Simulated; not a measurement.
**From formation energies to a reaction energy: MoW2**

Method: DFT PBE, scalar-relativistic, plane waves, PAW. Settings: cutoff 420 eV, Γ-centred meshes spaced at most about 0.3 Å⁻¹, and about 0.25 Å⁻¹ or finer for metals (2π included), Gaussian smearing. Cells run with spin keep no moment; the others have no spin polarisation.

The zero of energy is the elements' standard structures at the same level; no fitted shifts are applied.

These are static total energies at zero pressure. Spin–orbit coupling, which can matter for W, is left out.

A trial structure of MoW2 (reached from: ZrMo2 type (Fd-3m); relaxed: space group Fd-3m (No. 227), a = 7.400 Å) has a formation energy of 0.425 eV/atom. At its composition the lowest mixture among the elements and 1 reference phase computed alike (others may be missing) consists of these:

```csv
phase,source,ΔE_f (eV/atom)
W (solid),element,0.000
MoW (Cmmm),Materials Project,-0.002
```

Task: Write the balanced decomposition and find its energy per atom, per formula unit and per mole of formula units.

Result: Balancing Mo and W gives MoW2 → W + MoW. The left side holds 3 atoms, and the products take 1/3 (W) and 2/3 (MoW) of them. The mixture therefore lies at 1/3 × (0.000) + 2/3 × (-0.002) = -0.001 eV/atom. The reaction energy is -0.001 − (0.425) = -0.426 eV/atom. Times 3 atoms that is -1.278 eV per MoW2, and times 96.485 it is -123 kJ per mole of MoW2. Decomposition is downhill, so the trial structure is unstable against this mixture.
